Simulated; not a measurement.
LiSiN:
```cif
data_Li2N2Si2
_chemical_formula_sum 'Li2 Si2 N2'
_space_group_name_H-M_alt 'P63mc'
_space_group_IT_number 186
_space_group_name_Hall 'P 6c -2c'
_cell_length_a 2.81596
_cell_length_b 2.81596
_cell_length_c 9.22919
_cell_angle_alpha 90.000
_cell_angle_beta 90.000
_cell_angle_gamma 120.000
loop_
_atom_site_label
_atom_site_type_symbol
_atom_site_symmetry_multiplicity
_atom_site_Wyckoff_symbol
_atom_site_fract_x
_atom_site_fract_y
_atom_site_fract_z
_atom_site_occupancy
Li1 Li 2 b 0.33333 0.66667 0.26998 1
Si1 Si 2 a 0.00000 0.00000 0.01455 1
N1 N 2 b 0.66667 0.33333 0.10629 1
```

Relaxed at zero pressure with plane-wave PAW PBEsol.

Q: The volume is lowered by 3 % and shape and atoms relax at that volume. What pressure results, and how do the axes share the change?

A: 3.1 GPa; a -0.7 %, b -0.7 %, c -1.6 %; the energy rises by 3 meV/atom.

Q: Give the new structure.

A: 
Space group P6₃mc (No. 186); a = 2.795 Å, b = 2.795 Å, c = 9.085 Å, α = 90.00°, β = 90.00°, γ = 120.00°

```csv
atom,site,symmetry,x,y,z
Li,2b,3m.,0.3333,0.6667,0.2696
Si,2a,3m.,0.0000,0.0000,0.0138
N,2b,3m.,0.6667,0.3333,0.1074
```

The phase is kept; no other phase was compared at this pressure.

Space group P6_3mc. The start of the workflow was typed in or built on a structure type; neither database checked (COD, Materials Project) lists it. Whether it is the stable phase at ambient conditions was not checked. The PBEsol relaxation kept the symmetry of its start; whether a distortion lowers the energy is not shown.

Potentials: the earlier of the program's two PAW sets. The files were generated under PBE; for other functionals the program regenerates the frozen cores, and for LDA and PBEsol the local potential too.
